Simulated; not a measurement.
Sb:
```
CELL_PARAMETERS angstrom
      4.37355     0.00000     0.00000
      0.00000     4.73117     0.00000
      0.00000     0.00000    33.00000
ATOMIC_POSITIONS crystal
  Sb 0.00000 0.01470 0.54825
  Sb 0.50000 0.51470 0.45175
  Sb 0.50000 0.60516 0.53746
  Sb 0.00000 0.10516 0.46254
```
Free-standing layer in the xy plane with vacuum along z and no interaction between images.

Relaxed with PBE.

Task: All from PBE (plane waves, PAW), unless another level is named. Give the hole effective mass, in the valley off the standard path, at k = (-0.021, 0.371, 0.000).

Result: 0.026 along x, 0.016 along y (mₑ).

Task: Predict the band gap.

Result: 0.10 eV (direct).

Task: What about the electron affinity (Kohn–Sham)?

Result: 3.69 eV.

Space group Pmn2_1 (polar puckered (GeS)-type). The layer was typed in or built on a layer type; whether it exists free-standing was not checked. The PBE relaxation kept the symmetry of its start; its stability against distortions is not shown here. Spin–orbit coupling is left out wherever it is not named.

Potentials: the later of the program's two PAW sets.
